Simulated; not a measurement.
Input and command of a calculation (plane waves; scalar-relativistic PAW potentials unless the input names others):

```yaml
crystal:
  lattice:
    - [-2.0570055018, 2.0570055018, 7.3637040801]
    - [2.0570055018, -2.0570055018, 7.3637040801]
    - [2.0570055018, 2.0570055018, -7.3637040801]
  atoms:
    - { symbol: Sc, position: [0.5998815708, 0.5998815708, 0.0] }
    - { symbol: Sc, position: [0.4001184292, 0.4001184292, 0.0] }
    - { symbol: Be, position: [0.0, 0.0, 0.0] }
    - { symbol: Sb, position: [0.25, 0.75, 0.5] }
    - { symbol: Sb, position: [0.75, 0.25, 0.5] }
basis:
  ecutwfc: 420
kpoints:
  mp_grid: { grid: [14, 14, 14] }
hamiltonian:
  xc: pbe
scf:
  occupations: { method: fermi_dirac, width: 2.0 }
  max_iter: 60
output:
  forces: true
  eigenvalues: true
  stress: true
```

```bash
dft run input.yaml --threads 1 --pin off --max-ram 2560MiB --backend cpu --events-out ev --progress --plain --runs-dir out
```

Abridged log:
```
band count auto-derived: 89 (N_el = 54.0; filled up to band 27; 33 by the electrons, moments and atoms)
Pseudopotentials: kind: paw
Pseudopotential: Sc, paw, valence charge 11, recommended cutoff 420 eV (normal)
Pseudopotential: Be, paw, valence charge 2, recommended cutoff 420 eV (normal)
Pseudopotential: Sb, paw, valence charge 15, recommended cutoff 420 eV (normal)
Functional definition: PBE
Crystal: 5 atoms, lattice volume = 124.631 Å³
Basis set: ecut = 420 eV, 2429 PW (Γ), FFT grids on a1+a3, a2+a3, a3, exchange–correlation on 60×60×108 points (8 copies of the dense FFT grid, shifted against one another)
Bands: 89, of which v1, the nominal top of the filled ones, is band 27 counted from 1 (26 counted from 0)
Symmetry: 16 space group operations
Space group: I4/mmm (ITA 139), of the structure as read, at distance tolerance 5.0e-5 Å
k-points: 244 of 2744
Initial density: superposition of atomic densities (neutral atoms: chi_scale 0, normalization atom), corrected by the library's trained network
Initial wavefunctions: pseudopotential atomic-orbital guess
Functional: x = pbe(κ = 0.804, μ = 0.21951497), c = pbe(β = 0.06672455)
SCF iter   1: F=—  HF=-17356.377262 eV  |F-HF|=—  |Δ(HF+E_count)|=         —  Δρ=5.27e-2  dr2=7.11e0  ethr=1.77e-3  ⟨swp⟩=10.6  Hψ=140014  notcnv=0
SCF iter   2: F=—  HF=-17355.522387 eV  |F-HF|=—  |Δ(HF+E_count)|=   8.55e-1  Δρ=2.90e-2  dr2=2.47e0  ethr=1.77e-3  ⟨swp⟩=1.0  Hψ=25132  notcnv=0
SCF iter   3: F=—  HF=-17355.057673 eV  |F-HF|=—  |Δ(HF+E_count)|=   4.65e-1  Δρ=5.08e-3  dr2=8.49e-2  ethr=1.77e-3  ⟨swp⟩=1.0  Hψ=21716  notcnv=0
SCF iter   4: F=—  HF=-17355.046405 eV  |F-HF|=—  |Δ(HF+E_count)|=   1.13e-2  Δρ=1.01e-3  dr2=1.30e-3  ethr=1.57e-4  ⟨swp⟩=1.0  Hψ=22956  notcnv=0
SCF iter   5: F=—  HF=-17355.046588 eV  |F-HF|=—  |Δ(HF+E_count)|=   1.83e-4  Δρ=1.96e-4  dr2=9.63e-5  ethr=2.41e-6  ⟨swp⟩=2.5  Hψ=37450  notcnv=0
SCF iter   6: F=—  HF=-17355.046540 eV  |F-HF|=—  |Δ(HF+E_count)|=   4.86e-5  Δρ=5.29e-5  dr2=7.48e-6  ethr=1.78e-7  ⟨swp⟩=1.3  Hψ=22591  notcnv=0
SCF iter   7: F=—  HF=-17355.046539 eV  |F-HF|=—  |Δ(HF+E_count)|=   7.40e-7  Δρ=1.58e-5  dr2=5.11e-7  ethr=1.39e-8  ⟨swp⟩=2.5  Hψ=29106  notcnv=0
SCF iter   8: F=-17355.046539 eV  HF=-17355.046539 eV  |F-HF|=3.31e-8  |Δ(HF+E_count)|=   1.16e-7  Δρ=4.53e-6  dr2=4.73e-8  ethr=1.85e-10  ⟨swp⟩=9.8  Hψ=90862  notcnv=0
SCF 1 converged in 8 iterations: F = -17355.046539 eV  dr2 = 4.73e-8
SCF converged after 8 iterations
Free energy (F): -17355.046539 eV
Harris-Foulkes:  -17355.046539 eV  (|F-HF|=3.31e-8)
Internal energy: -17314.603880 eV  (E = F + TS)
E sigma→0 (E₀):  -17334.825209 eV
Entropy (-TS):   -40.442659 eV (-8088.532 meV/atom)
Fermi energy:    8.486880 eV
--- Forces (eV/Å), atoms counted from 1 ---
  atom   1  Sc     0.00000000     0.00000000    -0.89954350
  atom   2  Sc     0.00000000     0.00000000     0.89954350
  atom   3  Be     0.00000000     0.00000000     0.00000000
  atom   4  Sb     0.00000000     0.00000000     0.00000000
  atom   5  Sb     0.00000000     0.00000000     0.00000000
--- Stress (GPa, compression-positive) ---
       18.443877       0.000000       0.000000
        0.000000      18.443877       0.000000
        0.000000       0.000000      17.728007
  P = ⅓ Tr σ = 18.2053 GPa (182.053 kbar)
```

**Question.** What is wrong with this input?

**Answer.** The fault is a smearing of electronvolts (scf.occupations: {"method": "gaussian", "width": 0.1} → {"method": "fermi_dirac", "width": 2.0}, the first being the value of the sound run). Setting it back cures it. The run converged all the same, with an energy at zero smearing 478 meV/atom below the reference's, pressure 18.21 GPa, largest force 0.900 eV/Å, no gap on the mesh, so convergence alone doesn't show that an input is right. A reference run on usual settings, whose relaxation ended at this geometry, converged, and the end of its own relaxation has pressure 0.00 GPa, largest force 0.004 eV/Å, no gap on the mesh.

Time: 3.3 min on 1 thread of Arm Neoverse V1 (shared host), peak memory 1.8 GiB.